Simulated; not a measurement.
AgI in space group P6_3mc (No. 186; Ag on 2a, Ag on 2b, I on 2a, I on 2b) at seven volumes, PBE+D3(BJ) (plane waves, PAW), shape and atoms relaxed at each. One row is withheld.

| V (Å³/atom) | P (GPa) | gap on the k-mesh (eV) |
|---|---|---|
| 28.328 | ? | ? |
| 29.261 | 1.56 | 1.36 |
| 30.195 | 0.66 | 1.40 |
| 31.129 | 0.00 | 1.45 |
| 32.063 | -0.51 | 1.49 |
| 32.997 | -0.84 | 1.54 |
| 33.931 | -1.06 | 1.58 |

Task: Fit the shown pressures and predict the withheld one.

Result: Third-order Birch–Murnaghan: P = (3/2)B₀(x^(7/2) − x^(5/2))[1 + (3/4)(B′ − 4)(x − 1)] with x = (V₀/V)^(2/3). Least squares on the six rows gives V₀ = 31.111 Å³/atom, B₀ = 19.15 GPa, B′ = 9.66. At V = 28.328, x = 1.0645 and P = 2.76 GPa. The run itself gave 2.68 GPa.

Task: Do the same for the gap.

Result: A parabola in y = ln(V/V₀) gives E_g = 1.45 + (1.5)y + (1)y² eV; at y = -0.0937 that is 1.31 eV. The run gave 1.31 eV.

The first step of the workflow began from a Materials Project structure, measured or hypothetical. Its sites differ from those of the usual phase in this space group: another stacking or structure type. The cell was relaxed with PBE+D3(BJ) under the symmetry of its start; whether a distortion lowers the energy is not shown. No spin polarisation was allowed. Scalar-relativistic: spin–orbit coupling is off unless named, which matters more the heavier the elements.

Potentials: the earlier of the program's two PAW sets.
